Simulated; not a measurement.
AlCl$_{3}$:
```xyz
8
Lattice="2.9227 5.0583 0.0000 -2.9227 5.0583 0.0000 -1.8904 0.0000 5.6829" Properties=species:S:1:pos:R:3 pbc="T T T"
Al     0.0000     1.6850     0.0000
Al     0.0000     8.4316     0.0000
Cl     0.1926     5.0583     4.3575
Cl    -2.0830     5.0583     1.3254
Cl     1.0365     6.8523     1.3141
Cl    -2.9269     3.2643     4.3688
Cl    -2.9269     6.8523     4.3688
Cl     1.0365     3.2643     1.3141
```

Tensor components refer to the Cartesian frame of this cell.

### Question
Give the high-frequency dielectric tensor and the Born effective charge tensors of the independent atoms from DFPT, the unnamed program at the LDA level (PAW).

### Answer

ε∞:
```
 3.44   0.00  -0.01
 0.00   3.44   0.00
-0.01   0.00   3.07
```
Z* of atom 1 (Al), rows: field, columns: displacement, in e:
```
 3.19   0.00  -0.01
 0.00   3.20   0.00
-0.01   0.00   2.17
```
Z* of atom 3 (Cl), rows: field, columns: displacement, in e:
```
-0.68   0.00  -0.19
 0.00  -1.45   0.00
-0.22   0.00  -0.71
```
Z* of atom 5 (Cl), rows: field, columns: displacement, in e:
```
-1.26   0.33   0.10
 0.33  -0.87   0.17
 0.12   0.21  -0.73
```

Space group C2/m. The workflow started from a Materials Project entry (that database holds measured and hypothetical structures alike); the Crystallography Open Database files this formula in space group No. 12, but the cells were not matched. Whether it is the stable phase at ambient conditions was not checked. The cell was relaxed with LDA under the symmetry of its start; phonons on a q-mesh show no instability. A crystal of weakly bound layers computed without a dispersion correction: the cell and the soft elastic constants depend strongly on that.

Potentials: the earlier of the program's two PAW sets. The files were generated under PBE; for other functionals the program regenerates the frozen cores, and for LDA and PBEsol the local potential too.
